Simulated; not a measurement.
# Polymorphs of Sb2TeO2

The calculation used DFT PBE, scalar-relativistic, plane waves, PAW. Settings: cutoff 420 eV, Γ-centred meshes spaced at most about 0.3 Å⁻¹, and about 0.25 Å⁻¹ or finer for metals (2π included), Gaussian smearing. No spin polarisation.

The zero of energy is the elements' standard structures at the same level (O₂ as a molecule); no fitted shifts are applied.

All energies are static (0 K, no zero-point motion). Larger cells and other orderings weren't all tried, so the list isn't exhaustive. These runs have no spin–orbit coupling, which can matter for Sb and Te. Kohn–Sham gaps at this level usually fall short of measured ones. The missing spin–orbit coupling can work the other way here. The zero gap of I4/mmm, P4/mbm may come from the functional, which often closes small gaps. The reference form of Te is held partly by dispersion forces, which this level lacks.

Invented guesses were relaxed alike, and ends that match in structure were merged. ΔE counts from the first row. Coordination counts O atoms around Sb and Te (those within 1.25 times the shortest such distance or 1.15 times the sum of covalent radii; a plus sign parts nearer from farther groups; the shortest distance is added where it is long for a bond; a slash parts the counts of unlike sites). The ends were matched against large subsets of the Crystallography Open Database and the Materials Project, so a missing match doesn't prove that a structure is unreported.

```json
{"#": "1", "reached from": "BaP2Os2 type (I4/mmm)", "type and space group": "I4/mmm (No. 139)", "atoms": "5", "Å³/atom": "19.2", "coordination": "Sb 4, Te 8 from 3.7 Å", "ΔE (meV/atom)": "0", "gap on mesh (eV)": "0.00", "in databases": "no match"}
{"#": "2", "reached from": "NdGe2Pt2 type (Pmn2_1)", "type and space group": "Pmn2_1 (No. 31)", "atoms": "10", "Å³/atom": "21.9", "coordination": "Sb 1+2/3, Te 5+2 from 3.5 Å", "ΔE (meV/atom)": "58", "gap on mesh (eV)": "0.58", "in databases": "no match"}
{"#": "3", "reached from": "a cell proposed by chemical analogy", "type and space group": "P-3m1 (No. 164)", "atoms": "5", "Å³/atom": "20.1", "coordination": "Sb 1+3, Te 6 from 3.6 Å", "ΔE (meV/atom)": "94", "gap on mesh (eV)": "0.25", "in databases": "no match"}
{"#": "4", "reached from": "Nd2InGe2 type (P4/mbm)", "type and space group": "P4/mbm (No. 127)", "atoms": "10", "Å³/atom": "25.5", "coordination": "Sb 2, Te 8 from 3.6 Å", "ΔE (meV/atom)": "162", "gap on mesh (eV)": "0.00", "in databases": "no match"}
```

The lowest: Space group I4/mmm (No. 139), tetragonal, a = 3.902 Å, c = 12.594 Å. Sb has 4 O at 2.30 Å and 4 Te at 3.37 Å; around Te lie 8 Sb at 3.37 Å and 8 O at 3.70 Å; O is surrounded by 4 Sb at 2.30 Å, 4 O at 2.76 Å and 4 Te at 3.70 Å. Its energy over the elements is −0.74 eV/atom. It lies below the elements, which doesn't yet make it stable against other compounds or structures. An observed structure of this formula, if there is one, may be missing.

```xyz
5
Lattice="-1.9508 1.9508 6.2970 1.9508 -1.9508 6.2970 1.9508 1.9508 -6.2970" Properties=species:S:1:pos:R:3 pbc="T T T"
Sb    0.0000    0.0000    8.2348
Sb    0.0000    0.0000    4.3592
Te    0.0000    0.0000    0.0000
O     1.9508    0.0000    3.1485
O     0.0000    1.9508    3.1485
```

The second: Space group Pmn2_1 (No. 31), orthorhombic, a = 4.081 Å, b = 13.040 Å, c = 4.123 Å. Sb on its first site has 1 O at 2.04 Å, 2 O at 2.38 Å, 1 O at 2.76 Å and 2 Te at 3.10 Å; around Sb on its second site lie 3 O at 2.23–2.24 Å, 1 O at 2.81 Å and 2 Te at 3.05–3.19 Å; around Te lie 4 Sb at 3.05–3.19 Å; O on its first site has 3 Sb at 2.23–2.24 Å; 1 more site not described. The shortest distance is 2.30 Å (Sb–O) in the first and 2.04 Å (Sb–O) in the second. Cells relaxed within their symmetry can be saddle points. Some types were kept out of the candidates beforehand, so the set may lack a known form.
